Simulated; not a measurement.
Hf2CH2O2:
```xyz
7
Lattice="3.2883 0.0000 0.0000 -1.6441 2.8477 0.0000 0.0000 0.0000 40.0000" Properties=species:S:1:pos:R:3 pbc="T T F"
H      0.0000     1.8985    16.4643
O      0.0000     1.8985    17.4395
Hf     1.6441     0.9492    18.7890
C      0.0000     0.0000    20.0000
Hf     0.0000     1.8985    21.2110
O      1.6441     0.9492    22.5605
H      1.6441     0.9492    23.5357
```
The layer is periodic in x and y and isolated along z.

In-plane strain on the PBE-relaxed layer, atoms relaxed; PBE in a plane-wave PAW code. Strained cells keep their symmetry and size, so buckling under compression is not allowed; words on stability below refer to the unstrained layer.

```
strain x / y (%)  ΔE (meV/atom)  tension xx (N/m)  tension yy (N/m)  thickness (Å)  work function (eV)
----------------  -------------  ----------------  ----------------  -------------  ------------------
-2 / -2              (withheld)        (withheld)        (withheld)     (withheld)          (withheld)
-1 / 0               (withheld)        (withheld)        (withheld)     (withheld)          (withheld)
0 / 0                       0.0              0.01              0.01           7.07                2.30
1 / 0                       0.8              1.80              0.44           7.05                2.27
2 / 2                       7.6              4.41              4.41           7.00                2.17
```

**Question.** Complete the blanks.

**Answer.** 
- -1 / 0, ΔE (meV/atom): 0.8
- -1 / 0, tension xx (N/m): -1.86
- -1 / 0, tension yy (N/m): -0.39
- -1 / 0, thickness (Å): 7.09
- -1 / 0, work function (eV): 2.33
- -2 / -2, ΔE (meV/atom): 7.3
- -2 / -2, tension xx (N/m): -4.33
- -2 / -2, tension yy (N/m): -4.33
- -2 / -2, thickness (Å): 7.17
- -2 / -2, work function (eV): 2.38

Space group P-3m1 (M2XT2 MXene (fcc sites)-type). The layer was typed in or built on a layer type; whether it exists free-standing was not checked. The PBE relaxation kept the symmetry of its start; whether a distortion lowers the energy is not shown. The run is not spin-polarised. Spin–orbit coupling is left out wherever it is not named.

Potentials: the later of the program's two PAW sets.
